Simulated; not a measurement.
Input:

Input:
```yaml
crystal:
  lattice:
    - [0.0, 1.92, 1.92]
    - [1.92, 0.0, 1.92]
    - [1.92, 1.92, 0.0]
  atoms:
    - { symbol: Ir, position: [0.0, 0.0, 0.0] }
kpoints:
  mp_grid: { grid: [15, 15, 15] }
hamiltonian:
  xc: r2scan
  pseudopotentials: { paw: { folder: ./paw }, kind: paw }
scf:
  occupations: { method: gaussian, width: 0.1 }
relax:
  f_tol: 0.02
  max_steps: 150
  cell: {}
output: { eigenvalues: true }
```

Output (shortened):

```
Pseudopotential: Ir, paw, valence charge 17
Functional definition: r2SCAN
Crystal: 1 atoms, lattice volume = 14.156 Å³
Basis set: ecut = 500 eV, 339 PW (Γ), exchange–correlation on 80×80×80 points (64 copies of the dense FFT grid, shifted against one another)
Bands: 13, of which v1, the nominal top of the filled ones, is band 9 counted from 1 (8 counted from 0)
Symmetry: 48 space group operations
Space group: Fm-3m (ITA 225), of the structure as read, at distance tolerance 2.4e-5 Å
k-points: 120 of 3375
iter 1 solved again at ethr=9.04e-4 eV; its pass at ethr=3.10e-3 eV (dr2=1.54e-1 eV) is discarded
SCF iter   1: F=—  HF=-11950.033689 eV  |F-HF|=—  |Δ(HF+E_count)|=         —  Δρ=4.24e-2  dr2=1.56e-1  dr2_τ=2.00e-2  ethr=9.04e-4  ⟨swp⟩=1.0  Hψ=11284  notcnv=0
preconditioner: auto → none
SCF iter   2: F=—  HF=-11950.044308 eV  |F-HF|=—  |Δ(HF+E_count)|=   1.06e-2  Δρ=1.79e-2  dr2=8.42e-3  dr2_τ=6.38e-3  ethr=9.04e-4  ⟨swp⟩=2.5  Hψ=2809  notcnv=0
SCF iter   3: F=—  HF=-11950.050122 eV  |F-HF|=—  |Δ(HF+E_count)|=   5.81e-3  Δρ=8.79e-3  dr2=2.34e-3  dr2_τ=3.07e-4  ethr=4.95e-5  ⟨swp⟩=1.6  Hψ=2099  notcnv=0
SCF iter   4: F=—  HF=-11950.051882 eV  |F-HF|=—  |Δ(HF+E_count)|=   1.76e-3  Δρ=3.28e-4  dr2=1.36e-5  dr2_τ=1.87e-6  ethr=1.38e-5  ⟨swp⟩=2.1  Hψ=2126  notcnv=0
SCF iter   5: F=—  HF=-11950.051896 eV  |F-HF|=—  |Δ(HF+E_count)|=   1.37e-5  Δρ=1.03e-4  dr2=6.16e-7  dr2_τ=1.82e-7  ethr=7.99e-8  ⟨swp⟩=2.2  Hψ=2532  notcnv=0
SCF iter   6: F=-11950.051896 eV  HF=-11950.051896 eV  |F-HF|=3.65e-9  |Δ(HF+E_count)|=   8.03e-7  Δρ=9.54e-6  dr2=7.07e-9  dr2_τ=3.19e-10  ethr=5.88e-10  ⟨swp⟩=7.2  Hψ=7971  notcnv=0
SCF 1 converged in 6 iterations: F = -11950.051896 eV  dr2 = 7.07e-9
relax step   1: F+E_penalty+E_count = -11950.05189638 eV  Δ(F+E_penalty+E_count) = +0.000e0 eV  max|allowed force component| = 0.000e0 eV/Å  Δτ_max = 0.0000 Å  P = +1.341 GPa  Ω = 14.156 Å³  (6 SCF iters, dr2 threshold 1.00e-7 eV, accepted)
Crystal: 1 atoms, lattice volume = 14.298 Å³
iter 1 solved again at ethr=2.44e-7 eV; its pass at ethr=3.10e-3 eV (dr2=4.15e-5 eV) is discarded
SCF iter   1: F=—  HF=-11950.048602 eV  |F-HF|=—  |Δ(HF+E_count)|=         —  Δρ=7.09e-4  dr2=6.63e-5  dr2_τ=2.57e-3  ethr=2.44e-7  ⟨swp⟩=2.0  Hψ=10461  notcnv=0
preconditioner: auto → none
SCF iter   2: F=—  HF=-11950.051372 eV  |F-HF|=—  |Δ(HF+E_count)|=   2.77e-3  Δρ=4.72e-4  dr2=2.86e-5  dr2_τ=8.44e-6  ethr=2.44e-7  ⟨swp⟩=2.0  Hψ=2579  notcnv=0
SCF iter   3: F=—  HF=-11950.051364 eV  |F-HF|=—  |Δ(HF+E_count)|=   8.53e-6  Δρ=2.02e-4  dr2=4.18e-6  dr2_τ=5.61e-7  ethr=1.68e-7  ⟨swp⟩=2.2  Hψ=2152  notcnv=0
SCF iter   4: F=—  HF=-11950.051365 eV  |F-HF|=—  |Δ(HF+E_count)|=   1.58e-6  Δρ=1.26e-4  dr2=2.20e-6  dr2_τ=2.10e-7  ethr=2.46e-8  ⟨swp⟩=2.0  Hψ=2479  notcnv=0
SCF iter   5: F=—  HF=-11950.051365 eV  |F-HF|=—  |Δ(HF+E_count)|=   6.10e-7  Δρ=5.33e-5  dr2=4.01e-7  dr2_τ=1.27e-8  ethr=1.29e-8  ⟨swp⟩=2.0  Hψ=2105  notcnv=0
SCF iter   6: F=-11950.051364 eV  HF=-11950.051364 eV  |F-HF|=3.17e-8  |Δ(HF+E_count)|=   1.13e-7  Δρ=1.81e-5  dr2=4.65e-8  dr2_τ=2.13e-9  ethr=5.88e-10  ⟨swp⟩=2.8  Hψ=5642  notcnv=0
SCF 2 converged in 6 iterations: F = -11950.051364 eV  dr2 = 4.65e-8
relax step   2: F+E_penalty+E_count = -11950.05136442 eV  Δ(F+E_penalty+E_count) = +5.320e-4 eV  max|allowed force component| = 0.000e0 eV/Å  Δτ_max = 0.0000 Å  P = -2.412 GPa  Ω = 14.298 Å³  energy of the carried Pulay correction = -4.094e-5 eV  (6 SCF …
Crystal: 1 atoms, lattice volume = 14.206 Å³
iter 1 solved again at ethr=8.69e-8 eV; its pass at ethr=3.10e-3 eV (dr2=1.48e-5 eV) is discarded
SCF iter   1: F=—  HF=-11950.050985 eV  |F-HF|=—  |Δ(HF+E_count)|=         —  Δρ=4.12e-4  dr2=2.18e-5  dr2_τ=1.06e-3  ethr=8.69e-8  ⟨swp⟩=2.2  Hψ=10367  notcnv=0
preconditioner: auto → none
SCF iter   2: F=—  HF=-11950.052092 eV  |F-HF|=—  |Δ(HF+E_count)|=   1.11e-3  Δρ=2.70e-4  dr2=9.04e-6  dr2_τ=2.66e-6  ethr=8.69e-8  ⟨swp⟩=2.0  Hψ=2588  notcnv=0
SCF iter   3: F=—  HF=-11950.052087 eV  |F-HF|=—  |Δ(HF+E_count)|=   4.99e-6  Δρ=1.19e-4  dr2=1.35e-6  dr2_τ=1.84e-7  ethr=5.32e-8  ⟨swp⟩=2.2  Hψ=2150  notcnv=0
SCF iter   4: F=—  HF=-11950.052089 eV  |F-HF|=—  |Δ(HF+E_count)|=   1.78e-6  Δρ=7.45e-5  dr2=7.66e-7  dr2_τ=7.17e-8  ethr=7.92e-9  ⟨swp⟩=2.0  Hψ=2481  notcnv=0
SCF iter   5: F=—  HF=-11950.052089 eV  |F-HF|=—  |Δ(HF+E_count)|=   2.13e-7  Δρ=3.10e-5  dr2=1.34e-7  dr2_τ=4.26e-9  ethr=4.51e-9  ⟨swp⟩=2.0  Hψ=2128  notcnv=0
SCF iter   6: F=—  HF=-11950.052089 eV  |F-HF|=—  |Δ(HF+E_count)|=   3.85e-8  Δρ=9.99e-6  dr2=1.40e-8  dr2_τ=6.19e-10  ethr=7.90e-10  ⟨swp⟩=2.6  Hψ=2356  notcnv=0
SCF iter   7: F=—  HF=-11950.052089 eV  |F-HF|=—  |Δ(HF+E_count)|=   3.51e-9  Δρ=4.13e-6  dr2=2.37e-9  dr2_τ=1.60e-10  ethr=8.26e-11  ⟨swp⟩=2.1  Hψ=2109  notcnv=0
SCF iter   8: F=—  HF=-11950.052089 eV  |F-HF|=—  |Δ(HF+E_count)|=  6.09e-10  Δρ=1.19e-6  dr2=1.94e-10  dr2_τ=1.42e-11  ethr=1.40e-11  ⟨swp⟩=2.6  Hψ=2331  notcnv=0
SCF iter   9: F=-11950.052089 eV  HF=-11950.052089 eV  |F-HF|=5.46e-12  |Δ(HF+E_count)|=  5.46e-11  Δρ=1.98e-7  dr2=5.36e-12  dr2_τ=4.48e-13  ethr=1.00e-12  ⟨swp⟩=3.9  Hψ=6920  notcnv=0
SCF 3 converged in 9 iterations: F = -11950.052089 eV  dr2 = 5.36e-12
relax step   3: F+E_penalty+E_count = -11950.05208888 eV  Δ(F+E_penalty+E_count) = -1.925e-4 eV  max|allowed force component| = 0.000e0 eV/Å  Δτ_max = 0.0000 Å  P = -0.018 GPa  Ω = 14.206 Å³  energy of the carried Pulay correction = -1.458e-5 eV  (9 SCF iters, accepted)
Crystal: 1 atoms, lattice volume = 14.206 Å³
iter 1 solved again at ethr=3.38e-8 eV; its pass at ethr=3.10e-3 eV (dr2=5.75e-6 eV) is discarded
SCF iter   1: F=—  HF=-11950.052104 eV  |F-HF|=—  |Δ(HF+E_count)|=         —  Δρ=6.14e-6  dr2=6.86e-10  dr2_τ=8.11e-9  ethr=3.38e-8  ⟨swp⟩=2.9  Hψ=12793  notcnv=0
preconditioner: auto → none
SCF iter   2: F=—  HF=-11950.052102 eV  |F-HF|=—  |Δ(HF+E_count)|=   2.31e-6  Δρ=2.86e-6  dr2=1.41e-10  dr2_τ=1.23e-10  ethr=4.03e-12  ⟨swp⟩=2.3  Hψ=2659  notcnv=0
SCF iter   3: F=-11950.052102 eV  HF=-11950.052102 eV  |F-HF|=1.09e-11  |Δ(HF+E_count)|=  1.66e-10  Δρ=3.40e-7  dr2=5.13e-12  dr2_τ=4.08e-12  ethr=1.00e-12  ⟨swp⟩=4.1  Hψ=7007  notcnv=0
SCF 4 converged in 3 iterations: F = -11950.052102 eV  dr2 = 5.13e-12
relax step   4: F+E_penalty+E_count = -11950.05210203 eV  Δ(F+E_penalty+E_count) = -1.315e-5 eV  max|allowed force component| = 0.000e0 eV/Å  Δτ_max = 0.0000 Å  P = -0.017 GPa  Ω = 14.206 Å³  stress off target by 1.72e-2 GPa  SCF on the basis re-selected at …
basis re-selected at this cell: Δ(F+E_penalty+E_count) = -1.315e-5 eV, ΔP = +0.001 GPa vs the last step
SCF converged after 3 iterations
Stability not checked: this state was not tested for a lower state beside it, because too few of the mixer's solves of this state at the end of the SCF gave a …
Free energy (F): -11950.052102 eV
Harris-Foulkes:  -11950.052102 eV  (|F-HF|=1.09e-11)
Internal energy: -11950.047274 eV  (E = F + TS)
E sigma→0 (E₀):  -11950.049688 eV
Entropy (-TS):   -0.004828 eV (-4.828 meV/atom)
Fermi energy:    25.483579 eV
--- Per-component energies (eV) ---
  E_band       = -103.101676
  E_kinetic    = 540.329624
  E_local      = -1105.076513  (includes V_loc(G=0)·N_el)
  E_nonlocal   = 191.542794
  E_hartree    = 414.064645
  E_xc         = -217.040563
  E_vxc        = -281.600498  (∫ρ·V_xc dr)
  E_paw        = -9292.127009  (= ΣΔE_a)
  E_vpaw       = -293.969170  (= ΣTr[D̂ρ^β])
  E_aug_tail   = 0.000246  (compensation charges beyond the density's cutoff)
  E_vtau       = 17.542477  (kinetic-family band-sum trace: ∫τ·v_τ [+ j·A + Jᵃ·Aᵃ] dr)
  E_ewald      = -2481.423457
  E_core_change = -0.317041  (= ΣΔE_core)
  E_smearing   = -0.004828  (= −TS)
  E_closure    =  0.000000  (closes the sum)
  Σ components = -11950.052102   (vs F -11950.052102, Δ=0.00e0)
  [band-id]    e_kinetic+e_local+e_nonlocal+2·e_hartree+e_vxc+e_vpaw+e_augmentation_tail+e_vtau = -103.101751   (vs E_band -103.101676, Δ=-7.52e-5)
--- Forces (eV/Å), atoms counted from 1 ---
  atom   1  Ir     0.00000000     0.00000000     0.00000000
  max |Σ_I F_I| component: 0.0 eV/Å
--- Stress (GPa, compression-positive) ---
       -0.017215       0.000000       0.000000
        0.000000      -0.017215       0.000000
        0.000000       0.000000      -0.017215
  P = ⅓ Tr σ = -0.0172 GPa (-0.172 kbar)
--- Band table (eV; the first three rows and the last of 120) ---
  k-point 0: bands = ["-69.5580", "-25.3340", "-25.3340", "-25.3340", "13.9536", "21.4427", "21.4427", "21.4427", "24.1390", "24.1390", "39.7029", "45.4643", "45.4643"]
  k-point 1: bands = ["-69.5548", "-25.3717", "-25.3391", "-25.3391", "14.1604", "21.3324", "21.5308", "21.5308", "24.0826", "24.0826", "40.0562", "44.5810", "45.8039"]
  k-point 2: bands = ["-69.5459", "-25.4776", "-25.3536", "-25.3536", "14.7479", "21.0715", "21.7425", "21.7425", "23.9846", "23.9846", "40.9800", "42.8895", "46.7830"]
  k-point 119: bands = ["-69.4608", "-25.9085", "-25.8705", "-25.6422", "18.9802", "20.0510", "20.7374", "23.5915", "26.8765", "33.3910", "34.5955", "35.6962", "39.5498"]
--- Relaxed structure (3 steps of the walk, 2 accepted, 1 SCFs on fresh bases) ---
  F+E_penalty+E_count = -11950.05210203 eV   max|allowed force component| = 0.000e0 eV/Å   (the final SCF, on the basis selected at the relaxed cell)
  cell:  # Å, volume = 14.2061 Å³
    - [0.0, 1.9222729001263554, 1.9222729001263554]
    - [1.9222729001263554, 0.0, 1.9222729001263554]
    - [1.9222729001263554, 1.9222729001263554, 0.0]
  atoms:
    - { symbol: Ir, position: [0.0, 0.0, 0.0] }
```

Cost: about 12 core-seconds (a rough figure) on shared cores.

Symmetry was held in the r²SCAN relaxation. No spin polarisation was allowed. Spin–orbit coupling is left out wherever it is not named.

Potentials: the earlier of the program's two PAW sets. The files were generated under PBE; for other functionals the program regenerates the frozen cores, and for LDA and PBEsol the local potential too.

The program is a plane-wave DFT code.
